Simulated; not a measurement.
## RaTe, relaxed from a wurtzite start to space group P6_3/mmc (read at 0.02 Å)

Method: PBE, scalar-relativistic; no spin polarisation; PAW, 600 eV, Γ-centred 4×4×4 mesh, 0.05 eV Gaussian smearing. The datasets are the program's generated set soft_2.

```
Ra Te
1.0
     6.13642    0.00000    0.00000
    -3.06821    5.31429    0.00000
     0.00000    0.00000    7.21763
Ra Te
2 2
Cartesian
  3.0682 1.7714 0.4518
  0.0000 3.5429 4.0606
  3.0682 1.7714 4.0606
  0.0000 3.5429 0.4518
```

This is a trial structure: the heavier alkaline earths' oxides and chalcogenides take the rock-salt structure.

The cell is relaxed to zero pressure at this level.

Elastic constants come from the stress of slightly strained cells with relaxed atoms, in GPa, Voigt order xx, yy, zz, yz, xz, xy in the Cartesian frame of the vectors above.

```
26.53 23.61  7.17  0.00  0.00  0.00
23.61 26.53  7.17  0.00  0.00  0.00
 7.17  7.17 54.80  0.00  0.00  0.00
 0.00  0.00  0.00  7.97  0.00  0.00
 0.00  0.00  0.00  0.00  7.97  0.00
 0.00  0.00  0.00  0.00  0.00  1.46
```

Task: Work out the Voigt, Reuss and Hill moduli.

Result: Voigt: K = (C11 + C22 + C33 + 2(C12 + C13 + C23))/9 = 20 GPa, G = (C11 + C22 + C33 − C12 − C13 − C23 + 3(C44 + C55 + C66))/15 = 8.1 GPa. Reuss, from the compliances S = C⁻¹: K = 20 GPa, G = 3.0 GPa. Hill means: K = 20 GPa, G = 5.6 GPa.

Task: And Young's modulus, Poisson's ratio, Pugh's ratio and the anisotropy?

Result: E = 9KG/(3K + G) = 15.3 GPa, ν = (3K − 2G)/(6K + 2G) = 0.37, K/G = 3.64 (over the 1.75 that Pugh's rule, made for metals, takes as the line between brittle and ductile), universal anisotropy index 5G_V/G_R + K_V/K_R − 6 = 8.6. The eigenvalues of C are 1.5, 2.9, 8.0, 8.0, 42, 63 GPa, all positive.

Voigt's and Reuss's shear moduli differ by over a factor of two, so their mean gives no reliable sound velocity or Debye temperature.

The equation of state, an independent route, gives B0 = 20 GPa; its match is the Reuss value, 20 GPa, which holds for uniform pressure.

It took roughly 10 core-minutes on a shared host.

For elements this heavy, spin–orbit coupling would shift levels and gaps; it isn't included here.

Hardware for the timed run behind this: 2 threads of Arm Neoverse V1. The machine was shared, and the program was a development build.
